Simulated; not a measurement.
**Question.** Each is relaxed and computed with an electronic-structure code at the r²SCAN level (PAW). Which is the only metal?
A) AlCuGeSe4, I-4 (Al on 2c, Cu on 2a, Ge on 2b, Se on 8g)
B) AlN, P4/mmm (Al on 1c, N on 1a)
C) BaAlGeH, P3m1 (Ba on 1b, Al on 1a, Ge on 1c, H on 1a)
D) Ti2AlGe3, Amm2 (Pearson symbol oS12)

**Answer.** D, Ti2AlGe3, Amm2 (Pearson symbol oS12). Ti2AlGe3: metal; BaAlGeH: gap 1.02 eV (indirect); AlCuGeSe4: gap 1.34 eV (indirect); AlN: gap 0.85 eV (indirect). Constructed cells (a structure type filled with these elements, in neither database checked): AlN, P4/mmm (Al on 1c, N on 1a). Not the usual ambient phase: AlN, P4/mmm (Al on 1c, N on 1a). Standing as an ambient phase not checked: Ti2AlGe3, Amm2 (Pearson symbol oS12); BaAlGeH, P3m1 (Ba on 1b, Al on 1a, Ge on 1c, H on 1a); AlCuGeSe4, I-4 (Al on 2c, Cu on 2a, Ge on 2b, Se on 8g). Weakly bound layers, chains or molecules computed without a dispersion correction, so cells and soft constants are ill determined: AlN, P4/mmm (Al on 1c, N on 1a). Perhaps ordered models of mixed-site phases: Ti2AlGe3, Amm2 (Pearson symbol oS12). Unstable at this level: AlN, P4/mmm (Al on 1c, N on 1a). All cells were relaxed under the symmetry of their starts (and spin orders); stability against distortions was not tested throughout. Rows with no word on spin ran without spin polarisation. Scalar-relativistic: spin–orbit coupling is off unless named, which matters more the heavier the elements.

Potentials: the later of the program's two PAW sets.
